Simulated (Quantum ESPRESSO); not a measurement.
How field gradients follow strain in KNaMg$_{2}$F$_{6}$ (Fm-3m)

```
CELL_PARAMETERS angstrom
      0.00000     4.00755     4.00755
      4.00755     0.00000     4.00755
      4.00755     4.00755     0.00000
ATOMIC_POSITIONS crystal
  K  0.00000 0.00000 0.00000
  Na 0.50000 0.50000 0.50000
  Mg 0.25000 0.25000 0.25000
  Mg 0.75000 0.75000 0.75000
  F  0.50000 0.50000 0.00000
  F  0.00000 0.00000 0.50000
  F  0.00000 0.50000 0.50000
  F  0.50000 0.00000 0.00000
  F  0.50000 0.00000 0.50000
  F  0.00000 0.50000 0.00000
```
The cell comes from the Materials Project (a computed structure). It is KNaMg2F6 in Fm-3m; whether this form has been observed was not checked. Stability against distortions was not tested.

Isotropic strain: all lattice vectors are scaled together, so the volume changes by about three times as much; fractional positions kept.

Method: field gradients by PBE PAW (JTH datasets; density from pw.x of a modified build of Quantum ESPRESSO, gradients reconstructed from it by a script), 30 Ha, k-mesh 5×5×5 through Γ. Values are those of the named site's first atom. Cores are frozen. Against all-electron runs on small test molecules, this scheme's |Vzz| missed by +10 % on K, −6 to +4 % (−29 % in KF) on F. Na, Mg had no test against all-electron runs. The structure is static (0 K, no zero-point motion).

```json
[
 {"lattice scale factor": "0.98", "Vzz F (a.u.)": "0.378"},
 {"lattice scale factor": "1", "Vzz F (a.u.)": "0.434"},
 {"lattice scale factor": "1.02", "Vzz F (a.u.)": "0.485"}
]
```
